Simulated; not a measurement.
# AlIr, first-principles data

AlIr:
```cif
data_AlIr
_chemical_formula_sum 'Ir1 Al1'
_space_group_name_H-M_alt 'P 1'
_space_group_IT_number 1
_cell_length_a 3.54124
_cell_length_b 3.54124
_cell_length_c 3.54124
_cell_angle_alpha 60.000
_cell_angle_beta 60.000
_cell_angle_gamma 60.000
loop_
_space_group_symop_operation_xyz
  'x, y, z'
loop_
_atom_site_label
_atom_site_type_symbol
_atom_site_fract_x
_atom_site_fract_y
_atom_site_fract_z
_atom_site_occupancy
Ir1 Ir 0.00000 0.00000 0.00000 1
Al1 Al 0.50000 0.50000 0.50000 1
```

Space group Fm-3m (No. 225), rock salt; conventional cell a = 5.0081 Å, b = 5.0081 Å, c = 5.0081 Å, α = 90.00°, β = 90.00°, γ = 90.00°.

Method: r²SCAN in a plane-wave PAW code. Geometry: relaxed at this level of theory. Other levels are named where they apply.

### Cell and energy

```
Item                                                           Result
-----------------------------------------------------  --------------
Volume per atom                                              15.70 Å³
Density                                                   11.59 g/cm³
Formation energy from the elements (no fitted shifts)  -0.036 eV/atom
```

### Electronic structure

```
Quantity                                                                                                   Result
------------------------------------  ---------------------------------------------------------------------------
Electronic character                     gap of 0.05 eV on the 14×14×14 mesh, almost no states at the Fermi level
Density of states at the Fermi level                                 0.03 states/eV per atom (mean over ±0.08 eV)
HSE06 gap on the r²SCAN cell              0.10 eV (a hybrid on a coarse mesh can open a false gap in a semimetal)
Gap with spin–orbit coupling                                                   about 0.14 eV on the mesh and path
```

### Mechanics

```
Quantity                                                                Value
-------------------------------------  --------------------------------------
Bulk modulus (Birch–Murnaghan fit)                                    167 GPa
Pressure derivative B′                                                    4.4
Elastic constants (relaxed ions, GPa)      C11 = 332, C12 = 84.1, C44 = -94.0
Mechanical stability                   unstable (C has a negative eigenvalue)
```

### Charges

```
Item                          Value
-------------  --------------------
Bader charges  Ir -2.01, Al +2.01 e
```

The start of the workflow was typed in or built on a structure type; neither database checked (COD, Materials Project) lists it. This rock-salt cell is hypothetical: AlIr is known in the CsCl structure, and the negative C44 means that the rock-salt form is unstable to shear. The cell was relaxed with r²SCAN under the symmetry of its start. The run is not spin-polarised. As this level gives at most a very small gap, which may close between the mesh points, shear constants can depend on the k-mesh and smearing (Fermi–Dirac, 0.1 eV here). The references are the lowest solids computed at this level, not always the standard phases. Scalar-relativistic: spin–orbit coupling is off unless named, which matters more the heavier the elements.

Potentials: the later of the program's two PAW sets.
